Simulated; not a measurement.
Relaxed-ion elastic tensor of MgSe (rock salt, Fm-3m) in GPa (Voigt order), the unnamed program at the r²SCAN level (PAW); density 4.19 g/cm³, 20.48 Å³ per atom.

```json
[
 {"": "1", "1": "125", "2": "37.0", "3": "37.0", "4": "0.0", "5": "0.0", "6": "0.0"},
 {"": "2", "1": "37.0", "2": "125", "3": "37.0", "4": "0.0", "5": "0.0", "6": "0.0"},
 {"": "3", "1": "37.0", "2": "37.0", "3": "125", "4": "0.0", "5": "0.0", "6": "0.0"},
 {"": "4", "1": "0.0", "2": "0.0", "3": "0.0", "4": "48.5", "5": "0.0", "6": "0.0"},
 {"": "5", "1": "0.0", "2": "0.0", "3": "0.0", "4": "0.0", "5": "48.5", "6": "0.0"},
 {"": "6", "1": "0.0", "2": "0.0", "3": "0.0", "4": "0.0", "5": "0.0", "6": "48.5"}
]
```

Q: Is the crystal mechanically stable?

A: Yes: the smallest eigenvalue of C is 48.5 GPa.

Q: Work out the Voigt, Reuss and Hill averages.

A: K_V = 66.2, K_R = 66.2, K_H = 66.2; G_V = 46.6, G_R = 46.5, G_H = 46.6 GPa.

Q: Give Young's modulus, Poisson's ratio, Pugh's ratio and the universal anisotropy index.

A: E = 9KG/(3K + G) = 113 GPa; ν = 0.22; K/G = 1.42 (brittle by the Pugh limit of 1.75); A_U = 5G_V/G_R + K_V/K_R − 6 = 0.01.

Q: Estimate the sound speeds and the Debye temperature.

A: v_l = √((K + 4G/3)/ρ) = 5540 m/s, v_t = √(G/ρ) = 3330 m/s, mean 3690 m/s; Θ = (h/k)(3n/4πV)^(1/3) v_m = 401 K.

Q: Give the Zener ratio and Young's modulus along [100], [110] and [111].

A: A = 2C44/(C11 − C12) = 1.11; 1/E = S11 − 2(S11 − S12 − S44/2)Γ with Γ = 0, 1/4, 1/3 gives 108, 114, 117 GPa.

Symmetry was held in the r²SCAN relaxation; phonons on a q-mesh show no instability.

Potentials: the later of the program's two PAW sets.
